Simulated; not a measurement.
AlBN2 (chalcopyrite, space group No. 122) at seven volumes, the unnamed program at the PBE level (PAW), shape and atoms relaxed at each. One row is withheld.

```json
[
 {"V (Å³/atom)": "7.366", "P (GPa)": "28.91", "gap on the k-mesh (eV)": "2.64"},
 {"V (Å³/atom)": "7.609", "P (GPa)": "?", "gap on the k-mesh (eV)": "?"},
 {"V (Å³/atom)": "7.852", "P (GPa)": "8.35", "gap on the k-mesh (eV)": "2.83"},
 {"V (Å³/atom)": "8.094", "P (GPa)": "0.00", "gap on the k-mesh (eV)": "2.89"},
 {"V (Å³/atom)": "8.337", "P (GPa)": "-7.24", "gap on the k-mesh (eV)": "2.94"},
 {"V (Å³/atom)": "8.580", "P (GPa)": "-13.53", "gap on the k-mesh (eV)": "2.98"},
 {"V (Å³/atom)": "8.823", "P (GPa)": "-18.97", "gap on the k-mesh (eV)": "3.01"}
]
```

### Question
Fit the shown pressures and predict the withheld one.

### Answer
P = (3/2)B₀(x^(7/2) − x^(5/2))[1 + (3/4)(B′ − 4)(x − 1)] with x = (V₀/V)^(2/3). Least squares on the six rows gives V₀ = 8.095 Å³/atom, B₀ = 258 GPa, B′ = 3.66. At V = 7.609, x = 1.0421 and P = 17.89 GPa. The run itself gave 17.93 GPa.

### Question
Do the same for the gap.

### Answer
A parabola in y = ln(V/V₀) gives E_g = 2.89 + (2.0)y + (-7)y² eV; at y = -0.0619 that is 2.74 eV. The run gave 2.75 eV.

Space group I-42d (chalcopyrite). The start of the workflow was typed in or built on a structure type; neither database checked (COD, Materials Project) lists it. Whether it is the stable phase at ambient conditions was not checked. The cell was relaxed with PBE under the symmetry of its start; whether a distortion lowers the energy is not shown. The volume moved by -17 % from the start of the relaxation.

Potentials: the later of the program's two PAW sets.
